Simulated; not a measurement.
The cell whose phonons are given is a generated cell of ZrS2: the first start was made by placing the elements on the sites of a structure type, and the end was not matched to a known phase here, so it may be hypothetical. Known forms of ZrS2 include space group No. 164.

Phonons of a relaxed structure of ZrS₂ by density-functional perturbation theory (low response-accuracy setting, no LO–TO term) at Γ and zone-boundary points with q components 0 or ½ of the primitive reciprocal vectors. These are PBEsol (plane waves to 420 eV, PAW, scalar-relativistic) values and carry that method's errors. Γ-centred k-mesh 8×8×6, Fermi–Dirac smearing 0.05 eV. The values are rounded to 5 cm⁻¹; in metals and narrow-gap cells they move by 10 % and more with mesh and smearing.

```
CELL_PARAMETERS angstrom
      4.36758     0.00000     0.00000
      0.00000     4.36758     0.00000
      0.00000     0.00000     6.29510
ATOMIC_POSITIONS crystal
  Zr 0.00000 0.00000 0.00000
  Zr 0.50000 0.50000 0.50000
  S  0.00000 0.50000 0.20520
  S  0.50000 0.00000 0.79480
  S  0.00000 0.50000 0.70520
  S  0.50000 0.00000 0.29480
```

Space group P4₂/nmc (No. 137).

Are there soft modes? Where, and how strong?

It is dynamically unstable: imaginary modes at Γ (45i cm⁻¹), M (½, ½, 0) (75i cm⁻¹), Z (0, 0, ½) (55i cm⁻¹). At X (½, 0, 0) a pair is barely imaginary (5i cm⁻¹), too close to zero to count as a clear instability.

Give the phonon wavenumbers.


| q | wavenumbers (cm⁻¹; i marks imaginary) |
|---|---|
| Γ | 45i (×2), 30i (×2), 0 (×3), 170 (×2), 185, 190, 225, 275 (×2), 305, 310, 370 (×2) |
| X (½, 0, 0) | 5i (×2), 65 (×2), 105 (×2), 130 (×2), 145 (×2), 225 (×2), 285 (×2), 340 (×2), 345 (×2) |
| M (½, ½, 0) | 75i (×2), 60 (×2), 75 (×2), 115 (×4), 260 (×2), 280 (×2), 325 (×2), 365 (×2) |
| Z (0, 0, ½) | 55i (×2), 45i (×2), 75 (×2), 140 (×2), 145 (×2), 250 (×2), 275 (×2), 310 (×2), 370 (×2) |

The atoms are displaced along the most unstable mode at M (½, ½, 0) (one member of a degenerate set) (largest move 0.15 Å) and cell and atoms are relaxed. What results?

The pattern moves Zr by 0.00, S by 1.00 (largest amplitude of each element, relative to the largest of all) and lowers the symmetry to P222 (No. 16) in a cell of 12 atoms. On relaxation it does not go back: it reaches P4/nbm (No. 125), 6 meV/atom below the parent; volume +0.1 %; gap 0.70 → 0.63 eV (no spin-orbit coupling).

Space group P4/nbm, origin choice 1 (No. 125); a = 6.240 Å, b = 6.240 Å, c = 6.174 Å, α = 90.00°, β = 90.00°, γ = 90.00°

```
atom  site  symmetry       x       y       z
----  ----  --------  ------  ------  ------
Zr      2c      -42m  0.0000  0.5000  0.0000
Zr      2b       422  0.5000  0.5000  0.5000
S       8m       ..m  0.2865  0.2135  0.2622
```

The atoms are displaced along the most unstable mode at Z (0, 0, ½) (one member of a degenerate set) (largest move 0.15 Å) and cell and atoms are relaxed. What results?

The pattern moves Zr by 1.00, S by 0.78 (largest amplitude of each element, relative to the largest of all) and lowers the symmetry to Pnma (No. 62) in a cell of 12 atoms. On relaxation it does not go back: it reaches Pnma (No. 62), 194 meV/atom below the parent; volume -2.2 %; gap 0.70 → 1.02 eV (no spin-orbit coupling).

Space group Pnma (No. 62); a = 12.3827 Å, b = 3.7719 Å, c = 5.0289 Å, α = β = γ = 90.00°

```tsv
atom	site	symmetry	x	y	z
Zr	4c	.m.	0.3633	0.2500	0.0309
S	4c	.m.	0.2147	0.7500	0.0400
S	4c	.m.	0.0319	0.2500	0.7498
```

No spin polarisation in the result.
